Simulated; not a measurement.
The slice is one period of a {100} plane through atoms; its size isn't given.

These are PBE (plane waves to 420 eV, PAW, scalar-relativistic) values and carry that method's errors. Inside the PAW spheres the values are not all-electron values, and peaks at nuclei hang on which shells count as valence.

```
|99987654443332222222333444567899|
|99876654433332222222333344566789|
|88776554433322222222233344556778|
|77665544333222222222223334455667|
|66655444333222222222223334445566|
|55554443332222211122222333444555|
|54444433322221111111222233344444|
|44443333222111111111112223333444|
|44333332221111111111111222333334|
|33333322211111000001111122233333|
|33332222111100000000011112222333|
|33322222111000000000001112222233|
|22222221111000000000001111222222|
|22222221110000000000000111222222|
|22222211110000000000000111122222|
|22222211110000000000000111122222|
|22222211110000000000000111122222|
|22222221110000000000000111222222|
|22222221111000000000001111222222|
|33322222111000000000001112222233|
|33332222111100000000011112222333|
|33333322211111000001111122233333|
|44333332221111111111111222333334|
|44443333222111111111112223333444|
|54444433322221111111222233344444|
|55554443332222211122222333444555|
|66655444333222222222223334445566|
|77665544333222222222223334455667|
|88776554433322222222233344556778|
|99876654433332222222333344566789|
|99987654443332222222333444567899|
|99987655443332222222333445567899|
```
Scale: ten equal steps from -2.13 (start of '0') to 1.36 (end of '9'), in the order '0123456789'. Values: log₁₀ of the valence density in e/Å³. The map has 32 points along u (one character each, u = 0 at the left) and 32 along v (v = 0 in the bottom row). The scale is logarithmic, as a density can span decades between atoms and voids.

```
|xxxx-*#%@@%*+++++++++*%@@%#*-xxx|
|xxx.=*#%@@%*+++++++++*%@@%#*=.xx|
|xx.-+##%@@#*+=======+*#@@%##+-.x|
|--=+##%@@%*+=========+*%@@%##+=-|
|+**##%@@@#*=---------=*#@@@%##**|
|####%@@@%*+--:::::::--+*%@@@%###|
|%%%%@@@%#+=-:::::::::-=+#%@@@%%%|
|@@@@@@%#+=-:.........:-=+#%@@@@@|
|@@@@%#*+=-:....   ....:-=+*#%@@@|
|%%%#**+=-:..         ..:-=+**#%%|
|#***+=--:..           ..:--=+***|
|*+++=--:..             ..:--=+++|
|+++==-::..             ..::-==++|
|+++==-::..             ..::-==++|
|+++==-::.               .::-==++|
|+++==-::.               .::-==++|
|+++==-::.               .::-==++|
|+++==-::..             ..::-==++|
|+++==-::..             ..::-==++|
|*+++=--:..             ..:--=+++|
|#***+=--:..           ..:--=+***|
|%%%#**+=-:..         ..:-=+**#%%|
|@@@@%#*+=-:....   ....:-=+*#%@@@|
|@@@@@@%#+=-:.........:-=+#%@@@@@|
|%%%%@@@%#+=-:::::::::-=+#%@@@%%%|
|####%@@@%*+--:::::::--+*%@@@%###|
|+**##%@@@#*=---------=*#@@@%##**|
|--=+##%@@%*+=========+*%@@%##+=-|
|xx.-+##%@@#*+=======+*#@@%##+-.x|
|xxx.=*#%@@%*+++++++++*%@@%#*=.xx|
|xxxx-*#%@@%*+++++++++*%@@%#*-xxx|
|xxxx-+#%@@%#*+++++++*#%@@%#+-xxx|
```
Scale: ten equal steps from 0.01 (start of ' ') to 0.51 (end of '@'), in the order ' .:-=+*#%@'. Values: electron localisation function (ELF). The map has 32 points along u (one character each, u = 0 at the left) and 32 along v (v = 0 in the bottom row). Points within 0.5 Å of a nucleus are blanked (x), as the pseudised field means little there.

Which relaxed crystal do these maps come from?
(A) hypothetical Au (diamond)
(B) hypothetical Sb (diamond)
(C) hypothetical Pt (diamond)

B, hypothetical Sb (diamond). Atoms on the slice: Sb at (0.00, 0.00)

All were relaxed with their symmetry unable to fall. Au was placed on the diamond prototype; in this space group it isn't among the measured cells at hand, so it is a hypothetical phase, unless it forms under other conditions; the measured ambient cells at hand have space group No. 225. Pt is run without spin polarisation. Pt was placed on the diamond prototype; in this space group it isn't among the measured cells at hand, so it is a hypothetical phase, unless it forms under other conditions; the measured ambient cells at hand have space group No. 225. Sb was placed on the diamond prototype; in this space group it isn't among the measured cells at hand, so it is a hypothetical phase, unless it forms under other conditions; the measured ambient cells at hand have space group No. 166. Spin-orbit coupling is left out.
